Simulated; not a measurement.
Level of theory: DFT PBE, scalar-relativistic, plane waves, PAW. All cells share a 420 eV cutoff and Γ-centred k meshes spaced about 0.3 Å⁻¹ or finer (0.25 for metals, 2π included). No spin polarisation in the final relaxations.

Temperature and zero-point effects are left out. All come from trial cells, and lower structures may exist.

Question: These unrelaxed guesses for LaSi2Ir2 are each relaxed within their symmetry. Order them by the energy at which they end, lowest first.
A.

```
La Si Ir
1.0
     4.19147    0.00000    0.00000
     0.00000    4.19147    0.00000
     0.00000    0.00000    9.87627
La Si Ir
2 4 4
Direct
  0.50000 0.00000 0.23661
  0.00000 0.50000 0.76339
  0.50000 0.00000 0.63291
  0.00000 0.00000 0.00000
  0.00000 0.50000 0.36709
  0.50000 0.50000 0.00000
  0.00000 0.50000 0.12853
  0.50000 0.50000 0.50000
  0.00000 0.00000 0.50000
  0.50000 0.00000 0.87147
```

B.

```
La Si Ir
1.0
    -2.06528    2.06528    5.47483
     2.06528   -2.06528    5.47483
     2.06528    2.06528   -5.47483
La Si Ir
1 2 2
Direct
  0.00000 0.00000 0.00000
  0.75000 0.25000 0.50000
  0.25000 0.75000 0.50000
  0.61564 0.61564 0.00000
  0.38436 0.38436 0.00000
```

C.

```
La Si Ir
1.0
    -2.01750    2.01750    4.79706
     2.01750   -2.01750    4.79706
     2.01750    2.01750   -4.79706
La Si Ir
1 2 2
Cartesian
  0.0000 0.0000 0.0000
  0.0000 0.0000 3.7129
  0.0000 0.0000 5.8812
  0.0000 2.0175 2.3985
  2.0175 0.0000 2.3985
```

Answer: C (ends in I4/mmm, ThCr2Si2 type, 0 meV/atom), A (ends in P4/nmm, 16 meV/atom), B (ends in I4/mmm, 152 meV/atom).

These runs have no spin–orbit coupling, which can matter for Ir. Cells relaxed within their symmetry can be saddle points. Some candidate types were left out of the draw beforehand, so a known form may be missing.

Time and hardware: 8 of the runs behind this (PBE cell relaxation; inputs of 5 to 10 atoms) needed 62 s to 7.6 min of wall time each (median 2.5 min), on one thread of Intel Xeon at 2.5 GHz (Skylake/Cascade Lake). Launch command: `dft run input.yaml --threads 1 --pin off --max-ram 2560MiB --backend cpu --events-out ev --progress --plain --runs-dir out`. The hosts were shared, and the program was a development build.
